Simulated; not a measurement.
TeBr2: distorted cells

Level of theory: DFT PBEsol, scalar-relativistic, plane waves, PAW.

Cutoff 420 eV; k points 4×4×10 on the computed 6-atom cell (Γ-centred); Gaussian smearing, width 0.05 eV; no spin polarisation.

Reference cell:

```xyz
6
Lattice="8.6201 0.0000 0.0000 0.0000 8.6201 0.0000 0.0000 0.0000 3.9346" Properties=species:S:1:pos:R:3 pbc="T T T"
Te    0.0000    0.0000    0.0000
Te    4.3101    4.3101    1.9673
Br    2.9017    2.9017    0.0000
Br    5.7184    5.7184    0.0000
Br    1.4084    7.2118    1.9673
Br    7.2118    1.4084    1.9673
```

Each variant moves atoms of this cell by the vectors given, if any (Å), and then applies a symmetric strain (tensor components, Cartesian axes). The reference cell isn't relaxed at this level. Energies are per atom at zero smearing, counted from the lowest variant. Pressure is positive in compression.

1. strain (xx yy zz yz xz xy, %) 2.94 2.00 0.97 -0.92 0.65 -0.14; moves: Te1 (-0.058, 0.027, -0.020); Te2 (0.051, -0.012, -0.008); Br3 (0.007, -0.033, -0.002); Br4 (0.056, 0.031, 0.013); Br5 (-0.081, -0.031, 0.020); Br6 (0.024, 0.018, -0.002)
2. strain (xx yy zz yz xz xy, %) -4.94 -4.94 1.06 0.00 0.00 0.00; moves: Br3 (0.190, 0.240, 0.000); Br4 (-0.190, -0.240, 0.000); Br5 (-0.240, 0.190, 0.000); Br6 (0.240, -0.190, 0.000)
3. strain (xx yy zz yz xz xy, %) 3.76 2.86 4.81 0.00 -0.48 0.00; moves: Te1 (0.157, 0.147, -0.034); Te2 (0.157, -0.147, -0.034); Br3 (-0.234, -0.136, -0.153); Br4 (0.077, 0.049, 0.187); Br5 (0.077, -0.049, 0.187); Br6 (-0.234, 0.136, -0.153)
4. strain (xx yy zz yz xz xy, %) -4.35 -0.38 -2.32 0.80 -0.05 1.31; moves: Te1 (-0.013, -0.156, -0.084); Te2 (0.081, 0.042, 0.055); Br3 (-0.127, 0.161, 0.028); Br4 (0.060, 0.105, 0.016); Br5 (-0.049, -0.052, 0.084); Br6 (0.049, -0.100, -0.100)
5. no strain; moves: Br3 (-0.009, 0.077, 0.046)
6. strain (xx yy zz yz xz xy, %) -2.12 -2.12 -5.12 0.00 0.00 0.00; moves: Br3 (-0.130, -0.130, 0.000); Br4 (0.130, 0.130, 0.000); Br5 (0.130, -0.130, 0.000); Br6 (-0.130, 0.130, 0.000)
7. strain (xx yy zz yz xz xy, %) 1.50 1.50 -4.50 0.00 0.00 0.00; moves: Br3 (-0.026, -0.026, 0.000); Br4 (0.026, 0.026, 0.000); Br5 (0.026, -0.026, 0.000); Br6 (-0.026, 0.026, 0.000)
8. no strain; moves: Te2 (-0.066, -0.048, 0.038)
9. no strain; moves: Te1 (0.225, 0.000, 0.000)
10. strain (xx yy zz yz xz xy, %) 0.16 0.16 5.63 1.67 -1.67 -4.00; moves: Te1 (-0.011, 0.011, -0.121); Te2 (0.066, -0.066, 0.008); Br3 (0.058, 0.026, 0.266); Br4 (-0.026, -0.058, 0.266); Br5 (-0.048, 0.048, 0.021); Br6 (-0.039, 0.039, -0.440)
11. strain (xx yy zz yz xz xy, %) -0.56 -0.56 -4.95 1.70 -1.70 -4.00; moves: Te1 (-0.066, 0.066, 0.046); Te2 (0.058, -0.058, 0.035); Br3 (0.063, -0.019, -0.042); Br4 (0.019, -0.063, -0.042); Br5 (-0.108, 0.108, 0.041); Br6 (0.034, -0.034, -0.038)
12. strain (xx yy zz yz xz xy, %) 5.31 5.38 4.09 1.00 0.00 0.00; moves: Te1 (-0.067, -0.015, -0.203); Te2 (-0.067, 0.015, 0.203); Br3 (0.080, -0.031, 0.108); Br4 (-0.012, 0.042, 0.018); Br5 (-0.012, -0.042, -0.018); Br6 (0.080, 0.031, -0.108)

```
result  ΔE (meV/atom) P (GPa) largest force (eV/Å) gap on mesh (eV)
     A           67.6    -1.37                  0.95              0.05
     B           97.0    -2.83                  1.17              0.53
     C           12.7    -1.55                  0.55              0.87
     D           33.2    -2.01                  0.80              0.53
     E            0.0    -0.77                  0.25              0.55
     F            3.5    -0.60                  0.25              1.07
     G           49.4     2.92                  1.45              0.63
     H          307.7     8.25                  3.07              0.12
     I           24.4    -0.83                  1.52              0.49
     J           27.5     1.10                  1.67              0.40
     K            5.3    -0.93                  0.79              0.58
     L          255.7    -3.98                  1.40              0.26
```

Problem. Which variant gave which result?

Solution. A is 10, B is 12, C is 6, D is 1, E is 5, F is 7, G is 11, H is 2, I is 9, J is 4, K is 8, L is 3.

Spin-orbit coupling is left out, which matters for the bands of heavy elements. Each cell of TeBr2 holds layers, chains or molecules, and where no dispersion correction was added their binding is poorly described.

Timing: 12 timed runs behind this (PBEsol single point; inputs of 6 atoms) took 9.5 to 53 s of wall time each (median 34 s), on one thread (processor not recorded). The program was a development build.
